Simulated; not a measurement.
Ba$_{2}$CdMoO$_{6}$:
```yaml
crystal:
  lattice:
    - [0.00000, 4.17413, 4.17413]
    - [4.17413, 0.00000, 4.17413]
    - [4.17413, 4.17413, 0.00000]
  atoms:
    - { symbol: Ba, position: [0.25000, 0.25000, 0.25000] }
    - { symbol: Ba, position: [0.75000, 0.75000, 0.75000] }
    - { symbol: Cd, position: [0.50000, 0.50000, 0.50000] }
    - { symbol: Mo, position: [0.00000, 0.00000, 0.00000] }
    - { symbol: O, position: [0.77043, 0.22957, 0.22957] }
    - { symbol: O, position: [0.22957, 0.77043, 0.77043] }
    - { symbol: O, position: [0.22957, 0.77043, 0.22957] }
    - { symbol: O, position: [0.77043, 0.22957, 0.77043] }
    - { symbol: O, position: [0.22957, 0.22957, 0.77043] }
    - { symbol: O, position: [0.77043, 0.77043, 0.22957] }
```

Relaxed with r²SCAN.

Q: Give charges and volumes of the independent atoms from Bader basins, the unnamed program at the r²SCAN level (PAW).

A: 

```tsv
atom	Bader charge (e)	Bader volume (Å³)
Ba1	+1.62	22.6
Cd3	+1.34	13.1
Mo4	+2.86	8.2
O5	-1.24	13.1
```

Space group Fm-3m. The workflow started from a Materials Project entry (that database holds measured and hypothetical structures alike); the Crystallography Open Database copy checked does not list it. Whether it is the stable phase at ambient conditions was not checked. The r²SCAN relaxation kept the symmetry of its start; whether a distortion lowers the energy is not shown. No spin polarisation was allowed. No Hubbard U is applied. Scalar-relativistic: spin–orbit coupling is off unless named, which matters more the heavier the elements.

Potentials: the later of the program's two PAW sets.
